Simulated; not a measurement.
A sheet of Ge₃H₂ (H-ended (110) sheet of 3 planes, Pmma in the vacuum cell, 10 atoms) under equal strain ε along x and y, atoms relaxed, the unnamed program at the PBE level (PAW). Strained cells keep size and symmetry, so buckling is not allowed; words on stability below refer to the unstrained layer.

```json
[
 {"ε (%)": "-4", "tension xx (N/m)": "-4.34", "gap on the k-mesh (eV)": "1.21"},
 {"ε (%)": "-2", "tension xx (N/m)": "-1.99", "gap on the k-mesh (eV)": "1.14"},
 {"ε (%)": "0", "tension xx (N/m)": "0.01", "gap on the k-mesh (eV)": "1.08"},
 {"ε (%)": "2", "tension xx (N/m)": "?", "gap on the k-mesh (eV)": "?"},
 {"ε (%)": "4", "tension xx (N/m)": "3.10", "gap on the k-mesh (eV)": "0.95"}
]
```

### Question
Fit the shown tensions and predict the withheld one.

### Answer
A parabola gives σ = 0.02 + 92.9ε + (-398)ε² N/m, whose slope estimates C11 + C12. At ε = 0.02 that is 1.72 N/m. The run itself gave 1.69 N/m.

### Question
Do the same for the gap, with a straight line.

### Answer
E_g = 1.08 + (-3.23)ε eV gives 1.02 eV. The run gave 1.01 eV.

The layer was typed in or built on a layer type; whether it exists free-standing was not checked. Symmetry was held in the PBE relaxation; its stability against distortions is not shown here. Scalar-relativistic: spin–orbit coupling is off unless named, which matters more the heavier the elements.

Potentials: the later of the program's two PAW sets.
